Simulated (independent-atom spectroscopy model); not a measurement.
Simulated ion backscattering from a thin film (Rutherford cross sections with L'Ecuyer screening, mean atomic weights, no energy loss or resonances); ideal resolution, and atoms about as light as the ion give no peak. Conditions: 0.1 MeV ¹H ions, scattering angle 120°.

Q: Which composition gives this spectrum?

| energy (keV) | relative intensity |
| --- | --- |
| 95.4 | 100.0 |
| 98.1 | 74.2 |

In this model the signal per atom, relative to the largest, is 0.225 for the peak at 95.4, 1.00 for the peak at 98.1.

A. GdCu₆
B. Gd₂Cu₅
C. GdCu₂
D. GdCu₅

A: A. Assignments: 95.4 Cu, 98.1 Gd. Intensity over signal per atom gives Cu 100.0/0.225 ≈ 450, Gd 74.2/1.00 ≈ 74, in the ratio 6 : 1.
